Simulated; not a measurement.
GaN:
```xyz
2
Lattice="0.0000 2.1050 2.1050 2.1050 0.0000 2.1050 2.1050 2.1050 0.0000" Properties=species:S:1:pos:R:3 pbc="T T T"
Ga     0.0000     0.0000     0.0000
N      2.1050     2.1050     2.1050
```

This is the HSE06-relaxed structure.

Task: All from HSE06 in a plane-wave PAW code, unless another level is named. Predict the Bader charges.

Result: Ga +1.78, N -1.78 e.

Space group Fm-3m (rock salt). This is a known high-pressure phase of the composition, computed here at zero pressure and temperature. The cell was relaxed with HSE06 under the symmetry of its start; whether a distortion lowers the energy is not shown.

Potentials: the earlier of the program's two PAW sets. The files were generated under PBE; for other functionals the program regenerates the frozen cores, and for LDA and PBEsol the local potential too.
